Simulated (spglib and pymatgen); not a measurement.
Space group Fm-3m (No. 225); a = b = c = 5.2176 Å, α = β = γ = 90.00°

```tsv
atom	site	symmetry	x	y	z
Sc	4b	m-3m	0.5000	0.5000	0.5000
S	4a	m-3m	0.0000	0.0000	0.0000
```

Task: Decompose the zone-centre vibrations into irreducible representations and say which are IR or Raman active.

Result: Point group m-3m, 2 atoms in the primitive cell, 6 modes. Γ = 2T1u. Acoustic: T1u. IR active: T1u. Raman active: none. Silent: none. (Labels as in phonopy's character tables, standard setting.)

Structure: Materials Project mp-1476, relaxed with DFT. Analysis: spglib and pymatgen, 0.01 Å.
